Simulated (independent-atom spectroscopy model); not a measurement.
Ba₂ZnSb₂: neutron scattering length density

Material: Ba₂ZnSb₂, density 5.48 g/cm³ (from a cell in the Crystallography Open Database). Calculated from tabulated bound coherent scattering lengths (real part) and cross sections, with absorption scaled as 1/v; nuclear scattering only.

Input settings:

```yaml
task: "neutron"
elements: ["Ba", "Zn", "Sb"]
counts: [2, 1, 2]
density: 5.48   # g/cm^3
wavelength: 1.798   # A
hydrogen: "none present"
```

Wavelength 1.798 Å.

- Scattering length density: 1.52 × 10⁻⁶ Å⁻²
- Critical q: 0.00875 Å⁻¹
- Absorption coefficient: 0.0742 cm⁻¹
- Incoherent coefficient: 0.00213 cm⁻¹
- N × coherent cross section (no crystal structure): 0.104 cm⁻¹
- 1/e length, absorption and incoherent: 131 mm
- X-ray scattering length density at Cu Kα (rₑNΣf₁, Henke): 38.3 × 10⁻⁶ Å⁻²
